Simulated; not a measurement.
A starting guess for Ca:

```yaml
crystal:
  lattice:
    - [-2.24000, 2.24000, 2.24000]
    - [2.24000, -2.24000, 2.24000]
    - [2.24000, 2.24000, -2.24000]
  atoms:
    - { symbol: Ca, position: [0.00000, 0.00000, 0.00000] }
```

Q: What pressure does DFT-PBEsol with PAW potentials find here?

A: -1.5 GPa.

Q: Cell and atoms are relaxed under the start's symmetry. What changes?

A: The volume shrinks by 10.1 % and the energy changes by -23 meV/atom; space group Im-3m. Structure at the end of this first relaxation, on a coarse k-mesh:
```yaml
crystal:
  lattice:
    - [-2.16173, 2.16173, 2.16173]
    - [2.16173, -2.16173, 2.16173]
    - [2.16173, 2.16173, -2.16173]
  atoms:
    - { symbol: Ca, position: [0.00000, 0.00000, 0.00000] }
```

This is a known high-temperature phase of the composition, computed here at zero pressure and temperature. The PBEsol relaxation kept the symmetry of its start; whether a distortion lowers the energy is not shown.

Potentials: the later of the program's two PAW sets.
